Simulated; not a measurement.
La3Tl (Cu3Au type)

```
La3Tl
1.0
    5.08356     0.00000     0.00000
    0.00000     5.08356     0.00000
    0.00000     0.00000     5.08356
La Tl
3 1
Direct
  0.00000   0.50000   0.50000
  0.50000   0.00000   0.50000
  0.50000   0.50000   0.00000
  0.00000   0.00000   0.00000
```

The slice is a {100} plane (indices of the conventional cell) through the point (0.000, 0.000, 0.000) (fractional), spanned by u = [100] and v = [010] in vectors of this cell: u (5.08 Å) and v (5.08 Å, at 90° to u). It covers one period; positions are fractions (u, v).

All values below come from PBE (plane waves to 420 eV, PAW, scalar-relativistic). k mesh 9×9×9. These are valence fields of a PAW run, semicore shells included where kept as valence: close to a nucleus they are smooth pseudo fields. La3Tl is run without spin polarisation. La3Tl was relaxed with its symmetry unable to fall. Spin-orbit coupling is left out, though Tl is heavy.

Problem. What is the valence density on the shortest La–Tl line in this plane (3.59 Å), at its minimum between the atoms?

Solution. 0.12 e/Å³.

Problem. What is the ELF at the density minimum of the shortest La–Tl line in this plane (3.59 Å)?

Solution. 0.2.

Problem. Sketch the electrostatic potential energy of an electron, from the cell's mean on this plane as a map.

Solution. 
```
v \ u  0.00  0.09  0.19  0.28  0.38  0.47  0.56  0.66  0.75  0.84  0.94
-----  ----  ----  ----  ----  ----  ----  ----  ----  ----  ----  ----
0.88      x     x  <1.0   7.6   8.4   7.9   8.1   8.4   6.5  <1.0     x
0.75    4.4   5.8   7.3   6.3   2.7  <1.0  <1.0   4.1   7.0   7.0   5.1
0.62    9.3   8.8   6.6  <1.0     x     x     x  <1.0   2.7   7.6   9.1
0.50    9.4   8.6   5.1  <1.0     x     x     x     x  <1.0   6.8   9.1
0.38    9.3   8.8   6.6  <1.0     x     x     x  <1.0   2.7   7.6   9.1
0.25    4.4   5.8   7.3   6.3   2.7  <1.0  <1.0   4.1   7.0   7.0   5.1
0.12      x     x  <1.0   7.6   8.4   7.9   8.1   8.4   6.5  <1.0     x
0.00      x     x     x   6.9   9.3   9.4   9.4   9.0   4.4     x     x
```

Values: electrostatic potential energy of an electron, from the cell's mean, in eV. Points within 1 Å of a nucleus are blanked (x), as the pseudised field means little there. Values under 1 eV are set to 1. The zero, the cell's mean, hangs on the PAW cores.
